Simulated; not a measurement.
MnO: collinear spin orders tried at one geometry (relaxed with PBE), each a single point on a coarse k-mesh and not all checked for lower states; spin gives the starting moment in μB.

A:
```yaml
crystal:
  lattice:
    - [3.43315, 0.00000, 0.00000]
    - [-1.71658, 2.97320, 0.00000]
    - [0.00000, 0.00000, 10.83001]
  atoms:
    - { symbol: Mn, position: [0.33333, 0.66667, 0.49996], spin: 4.6 }
    - { symbol: Mn, position: [0.66667, 0.33333, 0.24996], spin: 4.6 }
    - { symbol: O, position: [0.33333, 0.66667, 0.19325], spin: 0.3 }
    - { symbol: O, position: [0.66667, 0.33333, 0.44325], spin: 0.3 }
    - { symbol: Mn, position: [0.33333, 0.66667, 0.99996], spin: -4.6 }
    - { symbol: Mn, position: [0.66667, 0.33333, 0.74996], spin: -4.6 }
    - { symbol: O, position: [0.33333, 0.66667, 0.69325], spin: -0.3 }
    - { symbol: O, position: [0.66667, 0.33333, 0.94325], spin: -0.3 }
```

B:
```yaml
crystal:
  lattice:
    - [3.43315, 0.00000, 0.00000]
    - [-1.71658, 2.97320, 0.00000]
    - [0.00000, 0.00000, 5.41501]
  atoms:
    - { symbol: Mn, position: [0.33333, 0.66667, 0.99992], spin: 4.6 }
    - { symbol: Mn, position: [0.66667, 0.33333, 0.49992], spin: -4.6 }
    - { symbol: O, position: [0.33333, 0.66667, 0.38651], spin: 0.3 }
    - { symbol: O, position: [0.66667, 0.33333, 0.88651], spin: 0.3 }
```

C:
```yaml
crystal:
  lattice:
    - [3.43315, 0.00000, 0.00000]
    - [0.00000, 5.94640, 0.00000]
    - [0.00000, 0.00000, 5.41501]
  atoms:
    - { symbol: Mn, position: [0.50000, 0.16667, 0.99992], spin: 4.6 }
    - { symbol: Mn, position: [0.50000, 0.83333, 0.49992], spin: 4.6 }
    - { symbol: O, position: [0.50000, 0.16667, 0.38651], spin: 0.3 }
    - { symbol: O, position: [0.50000, 0.83333, 0.88651], spin: 0.3 }
    - { symbol: Mn, position: [0.00000, 0.66667, 0.99992], spin: -4.6 }
    - { symbol: Mn, position: [0.00000, 0.33333, 0.49992], spin: -4.6 }
    - { symbol: O, position: [0.00000, 0.66667, 0.38651], spin: -0.3 }
    - { symbol: O, position: [0.00000, 0.33333, 0.88651], spin: -0.3 }
```

D:
```yaml
crystal:
  lattice:
    - [6.17756, 1.71658, 0.00000]
    - [-6.17756, 1.71658, 0.00000]
    - [-2.86194, 0.00000, 5.21238]
  atoms:
    - { symbol: Mn, position: [0.99996, 0.00004, 0.66663], spin: 4.6 }
    - { symbol: Mn, position: [0.74996, 0.25004, 0.08329], spin: 4.6 }
    - { symbol: O, position: [0.69325, 0.30675, 0.35992], spin: 0.3 }
    - { symbol: O, position: [0.94325, 0.05675, 0.27659], spin: 0.3 }
    - { symbol: Mn, position: [0.49996, 0.50004, 0.16663], spin: -4.6 }
    - { symbol: Mn, position: [0.24996, 0.75004, 0.58329], spin: -4.6 }
    - { symbol: O, position: [0.19325, 0.80675, 0.85992], spin: -0.3 }
    - { symbol: O, position: [0.44325, 0.55675, 0.77659], spin: -0.3 }
```

E:
```yaml
crystal:
  lattice:
    - [3.43315, 0.00000, 0.00000]
    - [-1.71658, 2.97320, 0.00000]
    - [0.00000, 0.00000, 5.41501]
  atoms:
    - { symbol: Mn, position: [0.33333, 0.66667, 0.99992], spin: 4.6 }
    - { symbol: Mn, position: [0.66667, 0.33333, 0.49992], spin: 4.6 }
    - { symbol: O, position: [0.33333, 0.66667, 0.38651], spin: 0.3 }
    - { symbol: O, position: [0.66667, 0.33333, 0.88651], spin: 0.3 }
```

Question: Rank these by energy (lowest first), as the unnamed program at the PBE level (PAW) gives it.

Answer: C (0 meV/atom), D (13 meV/atom), B (48 meV/atom), A (89 meV/atom), E (139 meV/atom)

Largest site moments (Löwdin): A 4.54, B 4.48, C 4.43, D 4.44, E 4.62 μB.

Space group P6_3mc (wurtzite type), spins left aside. The workflow started from an entry of the Crystallography Open Database (COD). It is not the phase usual at ambient conditions (space group No. 225). The cell was relaxed with PBE and keeps its hexagonal symmetry in all five runs; whether a distortion lowers the energy is not shown. The runs shown start from the moments given; the last run of the workflow is antiferromagnetic, chosen from 5 collinear starts compared on coarse meshes (ties went to the first, and starts can fall back to one state), not a proven ground state. No Hubbard U is applied.

Potentials: the later of the program's two PAW sets.
